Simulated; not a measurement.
The relaxed structure here is a generated cell of SnTe: the first start was made by a random draw of sites in a space group, and the end was not matched to a known phase here, so it may be hypothetical. Known forms of SnTe include space group No. 225.

The end point of a relaxation of SnTe. The numbers are results of r2SCAN (plane waves to 500 eV, PAW, scalar-relativistic), not measurements.

```cif
data_SnTe
_chemical_formula_sum 'Sn1 Te1'
_space_group_name_H-M_alt 'P 1'
_space_group_IT_number 1
_cell_length_a 4.15479
_cell_length_b 4.23857
_cell_length_c 4.23857
_cell_angle_alpha 59.991
_cell_angle_beta 90.000
_cell_angle_gamma 90.000
loop_
_space_group_symop_operation_xyz
  'x, y, z'
loop_
_atom_site_label
_atom_site_type_symbol
_atom_site_fract_x
_atom_site_fract_y
_atom_site_fract_z
_atom_site_occupancy
Sn1 Sn 0.50000 0.95204 0.95204 1
Te1 Te 0.00000 0.28523 0.28523 1
```

Q: Find the space group and the Wyckoff positions (tolerance 0.01 Å).

A: Space group P-6m2 (No. 187); a = b = 4.238 Å, c = 4.155 Å, α = β = 90.00°, γ = 120.00°

```
atom  site  symmetry       x       y       z
----  ----  --------  ------  ------  ------
Sn      1f      -6m2  0.6667  0.3333  0.5000
Te      1a      -6m2  0.0000  0.0000  0.0000
```

This is the AFLOW prototype AB_hP2_187_d_a (B_h, as in WC).

Q: Give the shortest distances between elements (the closest pairs, up to four, under 3.6 Å).

A: Sn–Te 3.21 Å.

```yaml
volume_per_atom: 32.32 Å³
density: 6.33 g/cm³
band_gap: zero (metallic)
Density of states at the Fermi level: about 0.44 states/eV/atom (0.05 eV Fermi–Dirac broadening, 11×13×13 k-mesh)
```

No spin polarisation in the result.

The run could not lose the symmetry of its start: the end is stationary, and may be a saddle point rather than a minimum.
